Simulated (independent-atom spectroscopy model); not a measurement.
# Angle-resolved photoemission from 13 nm ZrN on MgO

Simulated: angle-resolved photoelectron peak ratio of a uniform film on a substrate, with effective attenuation lengths from TPP-2M inelastic mean free paths (nominal band gaps) corrected for elastic scattering by the single-scattering albedo, Dirac-Hartree-Slater cross sections, magic-angle geometry in the dipole approximation. Angles are from the surface normal. Film ZrN (6.63 g/cm³) on MgO (3.58 g/cm³), photon energy 9251.7 eV, peaks Zr 2s (film) and Mg 1s (substrate).

Attenuation lengths: 7.93 nm for the film peak in the film, 9.21 nm for the substrate peak in the film and 12.8 nm in the substrate.

The ratio is R = R∞·[1 − exp(−d/(L_f cos θ))]/exp(−d/(L_s cos θ)), with L_f and L_s the first two lengths and R∞ = 2.036 the ratio of the bulk signals, which holds the third.

| emission angle (°) | film/substrate ratio |
| --- | --- |
| 0 | 6.73 |
| 10 | 6.92 |
| 20 | 7.55 |
| 30 | 8.83 |
| 40 | 11.3 |
| 45 | 13.5 |
| 50 | 16.9 |
| 55 | 22.5 |
